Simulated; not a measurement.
An input:

Input:
```yaml
crystal:
  lattice:
    - [2.8989011583, 0.0, 0.0]
    - [-1.4494505792, 2.5105220462, 0.0]
    - [0.0, 0.0, 11.8894605909]
  atoms:
    - { symbol: Cr, position: [0.6666666667, 0.3333333333, 0.5855715923] }
    - { symbol: Cr, position: [0.3333333333, 0.6666666667, 0.4144284077] }
    - { symbol: Cr, position: [0.3333333333, 0.6666666667, 0.0855715923] }
    - { symbol: Cr, position: [0.6666666667, 0.3333333333, 0.9144284077] }
    - { symbol: Ge, position: [0.6666666667, 0.3333333333, 0.25] }
    - { symbol: Ge, position: [0.3333333333, 0.6666666667, 0.75] }
    - { symbol: C, position: [0.0, 0.0, 0.5] }
    - { symbol: C, position: [0.0, 0.0, 0.0] }
kpoints:
  mp_grid: { grid: [16, 16, 4] }
basis: { xc_grid: 2 }
hamiltonian:
  xc: pbesol
  pseudopotentials: { kind: paw }
scf:
  occupations: { method: gaussian, width: 0.05 }
relax:
  f_tol: 0.002
  max_steps: 60
  cell: { stress_tol: 0.03 }
output: { eigenvalues: true }
```

How many symmetry operations and irreducible k-points will the run report?

24 operations, 90 of 1024 k-points.

With a cutoff of 420 eV, how many plane waves at Γ?

1695.

It took about 90 core-seconds (a rough figure) on shared server cores.

Space group P6_3/mmc. The workflow started from a Materials Project entry (that database holds measured and hypothetical structures alike); the Crystallography Open Database copy checked does not list it. Whether it is the stable phase at ambient conditions was not checked. The cell was relaxed with PBEsol under the symmetry of its start; whether a distortion lowers the energy is not shown. The run is not spin-polarised.

Potentials: the later of the program's two PAW sets.

The program is a plane-wave DFT code.
